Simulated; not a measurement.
GaF, settings compared

The input file (plane waves):

```yaml
crystal:
  lattice:
    - [0.0, 3.363866, 0.0]
    - [3.363866, 0.0, 0.0]
    - [1.681933, 1.681933, -2.727399]
  atoms:
    - { symbol: Ga, position: [0.0, 0.0, 0.0] }
    - { symbol: F, position: [0.5, 0.5, 0.0] }
  symmetry: { tolerance: 0.0003 }
kpoints:
  mp_grid: { grid: [7, 7, 7], shift: [0, 0, 0] }
magnetization:
  spin_polarized: false
scf:
  occupations: { method: fermi_dirac }
hamiltonian:
  pseudopotentials: { kind: paw }
  xc: pbe
basis:
  ecutwfc: 420
output:
  forces: true
  stress: true
  eigenvalues: true
relax:
  max_steps: 40
  cell: {}
```

The command:

```bash
dft run input.yaml --threads 1 --pin off --max-ram 2560MiB --backend cpu --events-out ev --progress --plain --runs-dir out
```

Origin of the cell: a known structure type with other elements, at an estimated volume, so it need not be a known compound.

The smearing width isn't typed, so it takes its default of 0.1 eV.

Output of this run (shortened):

```
Pseudopotentials: kind: paw
Pseudopotential: Ga, paw, valence charge 13, recommended cutoff 420 eV (normal), Ga.paw
Pseudopotential: F, paw, valence charge 7, recommended cutoff 420 eV (normal), F.paw
Functional definition: PBE
  exchange = pbe_x(kappa = kappa, mu = beta*pi^2/3)
  correlation = pbe_c(beta = beta)
Crystal: 2 atoms, lattice volume = 30.862 Å³
Basis set: ecut = 420 eV, 565 PW (Γ), exchange–correlation on 48×48×50 points (8 copies of the dense FFT grid, shifted against one another)
Bands: 14, of which v1, the nominal top of the filled ones, is band 10 counted from 1 (9 counted from 0)
Symmetry: 16 space group operations
Space group: I4/mmm (ITA 139), of the structure as read, at distance tolerance 9.4e-4 Å
k-points: 40 of 343
[… 4 lines left out …]
Initial density: superposition of atomic densities (neutral atoms: chi_scale 0, normalization atom), corrected by the library's trained network
Functional: x = pbe(κ = 0.804, μ = 0.219515), c = pbe(β = 0.066725)
SCF iter   1: F=—  HF=-4591.212258 eV  Δρ=6.69e-3  dr2=1.25e-2
SCF iter   2: F=—  HF=-4591.209241 eV  Δρ=1.77e-3  dr2=1.04e-3
SCF iter   3: F=—  HF=-4591.209133 eV  Δρ=4.90e-4  dr2=4.30e-5
SCF iter   4: F=—  HF=-4591.209157 eV  Δρ=2.07e-4  dr2=7.18e-6
SCF iter   5: F=—  HF=-4591.209149 eV  Δρ=3.36e-5  dr2=2.64e-7
SCF iter   6: F=-4591.209149 eV  HF=-4591.209149 eV  Δρ=6.19e-6  dr2=9.35e-9
relax step   1: F+E_penalty+E_count = -4591.209149 eV  Δ(F+E_penalty+E_count) = +0.000e0 eV  max|allowed force component| = 0.0 eV/Å  Δτ_max = 0.0000 Å  P = +11.149 GPa  Ω = 30.862 Å³  (6 SCF […]
relax step   2: F+E_penalty+E_count = -4591.363272 eV  Δ(F+E_penalty+E_count) = -1.541e-1 eV  max|allowed force component| = 0.0 eV/Å  Δτ_max = 0.0000 Å  P = +1.322 GPa  Ω = 35.443 Å³  energy […]
relax step   3: F+E_penalty+E_count = -4591.372081 eV  Δ(F+E_penalty+E_count) = -8.809e-3 eV  max|allowed force component| = 0.0 eV/Å  Δτ_max = 0.0000 Å  P = +0.213 GPa  Ω = 35.908 Å³  energy […]
relax step   4: F+E_penalty+E_count = -4591.378916 eV  Δ(F+E_penalty+E_count) = -6.835e-3 eV  max|allowed force component| = 0.0 eV/Å  Δτ_max = 0.0000 Å  P = -0.301 GPa  Ω = 35.869 Å³  energy […]
relax step   5: F+E_penalty+E_count = -4591.380885 eV  Δ(F+E_penalty+E_count) = -1.969e-3 eV  max|allowed force component| = 0.0 eV/Å  Δτ_max = 0.0000 Å  P = +0.008 GPa  Ω = 35.523 Å³  energy […]
[… 4 lines left out …]
relax step  10: F+E_penalty+E_count = -4591.423390 eV  Δ(F+E_penalty+E_count) = -3.854e-3 eV  max|allowed force component| = 0.0 eV/Å  Δτ_max = 0.0000 Å  P = +0.080 GPa  Ω = 36.595 Å³  stress off target by 1.82e-1 GPa […]
relax step  11: F+E_penalty+E_count = -4591.423639 eV  Δ(F+E_penalty+E_count) = -2.494e-4 eV  max|allowed force component| = 0.0 eV/Å  Δτ_max = 0.0000 Å  P = +0.003 GPa  Ω = 36.642 Å³  energy […]
relax step  12: F+E_penalty+E_count = -4591.423929 eV  Δ(F+E_penalty+E_count) = -2.899e-4 eV  max|allowed force component| = 0.0 eV/Å  Δτ_max = 0.0000 Å  P = +0.009 GPa  Ω = 36.642 Å³  stress off target by 6.72e-2 GPa […]
relax step  13: F+E_penalty+E_count = -4591.424000 eV  Δ(F+E_penalty+E_count) = -7.115e-5 eV  max|allowed force component| = 0.0 eV/Å  Δτ_max = 0.0000 Å  P = +0.014 GPa  Ω = 36.634 Å³  energy […]
relax step  14: F+E_penalty+E_count = -4591.423966 eV  Δ(F+E_penalty+E_count) = +3.431e-5 eV  max|allowed force component| = 0.0 eV/Å  Δτ_max = 0.0000 Å  P = +0.014 GPa  Ω = 36.634 Å³  stress off target by 2.37e-2 GPa […]
SCF 14 converged in 5 iterations: F = -4591.423966 eV  dr2 = 8.15e-12
basis re-selected at this cell: Δ(F+E_penalty+E_count) = +3.431e-5 eV, ΔP = +0.000 GPa vs the last step (what re-selecting the basis moved, of the pressure what is left beyond the Pulay corre […]
SCF converged after 5 iterations
Free energy (F): -4591.423966 eV
Harris-Foulkes:  -4591.423966 eV  (|F-HF|=3.55e-11)
Internal energy: -4591.423957 eV  (E = F + TS)
E sigma→0 (E₀):  -4591.423962 eV
Entropy (-TS):   -0.000009 eV (-0.004 meV/atom)
Fermi energy:    5.040173 eV
--- Per-component energies (eV) ---
  E_band       = -123.367848
  E_kinetic    = 317.651538
  E_local      = -2561.290024  (includes V_loc(G=0)·N_el)
  E_nonlocal   = 492.845336
  E_hartree    = 1125.103280
  E_xc         = -148.960975
  E_vxc        = -159.480635  (∫ρ·V_xc dr)
  E_paw        = -2180.951182  (= ΣΔE_a)
  E_vpaw       = -463.302594  (= ΣTr[D̂ρ^β])
  E_aug_tail   = 0.001950  (compensation charges beyond the density's cutoff)
  E_ewald      = -1635.823880
  E_smearing   = -0.000009  (= −TS)
  Σ components = -4591.423966   (vs F -4591.423966, Δ=0.00e0)
--- Forces (eV/Å), atoms counted from 1 ---
  atom   1  Ga    -0.000000     0.000000     0.000000
  atom   2  F      0.000000     0.000000     0.000000
  max |Σ_I F_I| component: 0.0 eV/Å
--- Stress (GPa, compression-positive) ---
        0.023669       0.000000       0.000000
        0.000000       0.023669       0.000000
        0.000000       0.000000      -0.005698
  P = ⅓ Tr σ = 0.0139 GPa (0.139 kbar)
--- Relaxed structure (10 steps of the walk, 10 accepted, 4 SCFs on fresh bases) ---
  F+E_penalty+E_count = -4591.423966 eV   max|allowed force component| = 0.0 eV/Å   (the final SCF, on the basis selected at the relaxed cell)
  cell:  # Å, volume = 36.6337 Å³
    - [0.0, 3.725430, 0.0]
    - [3.725430, 0.0, 0.0]
    - [1.862715, 1.862715, -2.639542]
  atoms:
    - { symbol: Ga, position: [0.0, 0.0, 0.0] }
    - { symbol: F, position: [0.5, 0.5, 0.0] }
```

The same input was run again with these changes:

1. `scf.occupations.method` fermi_dirac → gaussian; `scf.occupations.width` default → 0.005; `kpoints.mp_grid.shift` [0, 0, 0] → [0.5, 0.5, 0.5]
2. `relax.f_tol` default → 0.02; `relax.max_displacement` default → 0.3; `scf.occupations.method` fermi_dirac → gaussian; `scf.occupations.width` default → 0.05; `scf.initial_density.chi_scale` default → 0.1
3. `hamiltonian.xc` pbe → rpbe; `hamiltonian.pseudopotentials` { kind: paw } → { kind: nc }; `basis.ecutwfc` 420 → "800 eV"
4. `scf.convergence.dr2_threshold` default → 1.0e-05; `scf.occupations.method` fermi_dirac → cold; `scf.occupations.width` default → 0.2

```json
{"run": "base", "end": "converged", "SCF iterations": "76", "volume (Å³/atom)": "18.32", "max force component (eV/Å)": "0.000", "moment (μB)": "–", "ΔE(σ→0) (meV/atom)": "0"}
{"run": "1", "end": "converged", "SCF iterations": "83", "volume (Å³/atom)": "18.32", "max force component (eV/Å)": "0.000", "moment (μB)": "–", "ΔE(σ→0) (meV/atom)": "0.02"}
{"run": "2", "end": "converged", "SCF iterations": "86", "volume (Å³/atom)": "18.32", "max force component (eV/Å)": "0.000", "moment (μB)": "–", "ΔE(σ→0) (meV/atom)": "-0.01"}
{"run": "3", "end": "converged", "SCF iterations": "180", "volume (Å³/atom)": "19.89", "max force component (eV/Å)": "0.000", "moment (μB)": "–", "ΔE(σ→0) (meV/atom)": "–"}
{"run": "4", "end": "converged", "SCF iterations": "56", "volume (Å³/atom)": "18.32", "max force component (eV/Å)": "0.000", "moment (μB)": "–", "ΔE(σ→0) (meV/atom)": "0.00"}
```

Energies are compared only where functional, datasets, charge and starting cell are the same.

Caveats of the base run: the relaxation held the start's symmetry, so the end may be a saddle point.

Run 1: the k mesh keeps only part of the crystal's symmetry.
Run 3: forces of this functional can be a tenth off on datasets made under PBE; the cutoff lies below the datasets' advice.
Run 4: the SCF threshold is loose for forces; wide smearing.

The base run ran for 13 s on 1 thread of Intel(R) Xeon(R) Platinum 8488C (Sapphire Rapids), with other jobs on the host, peak memory 0.45 GiB, from the program's own first density.
